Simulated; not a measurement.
Several inputs for ZnS with Ag replacing Zn

Cell: a supercell of ZnS (space group P6_3mc) built from a COD entry, with all atoms left at the host's positions.

Space group P31m (No. 157); a = 6.6211, c = 12.5200 Å, γ = 120.00°.

| site | Wyckoff | site symmetry | x | y | z |
| --- | --- | --- | --- | --- | --- |
| Zn1 | 3c | ..m | 0.6667 | 0.6667 | 0.0000 |
| Zn4 | 3c | ..m | 0.6667 | 0.6667 | 0.5000 |
| Ag | 1a | 3.m | 0.0000 | 0.0000 | 0.2500 |
| Zn8 | 2b | 3.. | 0.3333 | 0.6667 | 0.2500 |
| Zn10 | 3c | ..m | 0.0000 | 0.6667 | 0.7500 |
| S13 | 3c | ..m | 0.6667 | 0.6667 | 0.1875 |
| S16 | 3c | ..m | 0.6667 | 0.6667 | 0.6875 |
| S19 | 1a | 3.m | 0.0000 | 0.0000 | 0.4375 |
| S20 | 2b | 3.. | 0.3333 | 0.6667 | 0.4375 |
| S22 | 3c | ..m | 0.0000 | 0.6667 | 0.9375 |

One atom of each set is listed.

Reference run. Level of theory: DFT, PBE, plane waves and PAW, scalar-relativistic, 420 eV cutoff, Γ-centred 3×3×2 k-points, Fermi–Dirac smearing 0.01 eV, cell charge -1.

It gives V_zz (10²¹ V/m²) Ag 1.81 (η 0.00), S13 -3.90 (η 0.78), Zn8 1.56 (η 0.00), among others. Each of these runs changes the input as listed (caps on SCF iterations aside):

A. total_charge: -1 → -2
B. hamiltonian.hubbard: not typed → {sites: [{species: Ag, l: d, u_eff: 1.0}], double_counting: amf}; basis.ecutwfc: not typed → 450 eV; hamiltonian.pseudopotentials: {kind: paw} → {kind: nc, accuracy: standard}

**Question.** Which of these changes matter for the gradients?

**Answer.** 

```tsv
run	Ag V_zz (η)	S13 V_zz (η)	Zn8 V_zz (η)	largest change of a gradient tensor, all atoms	note
A	0.95 (0.00)	-3.62 (0.56)	1.07 (0.00)	0.86	converged; cell charge -2 on a uniform background; no gap left; odd number of electrons without spin polarisation
B	–	–	–	–	refused: output.efg without hamiltonian.pseudopotentials.kind: paw|paw_fr|all_electron or hamiltonian.pseudopotentials.kind: all_electron — the all-electron EFG reconstruction …
```

Run A moves a gradient tensor by up to 0.86, on Ag (V_zz from 1.81 to 0.95); against its own size the tensor moves most on S22 among sites above 0.3 (by 0.29, V_zz from 0.53 to 0.29).

On the reference run: The defect repeats with the cell of 24 atoms, so it feels its images: sites between two images don't show the values beside a lone defect, and zeros or small values of η there can come from the images' arrangement. S and Zn carry a gradient in the pure host already, so the values there aren't the defect's effect alone. A uniform background compensates the cell's charge. Without spin–orbit coupling (the program notes it for Ag) the gradients can shift by some per cent, and by up to a factor of two, as the program warns. The neighbours have not yet relaxed around the defect (largest force 1.7 eV/Å), so a real crystal will differ.
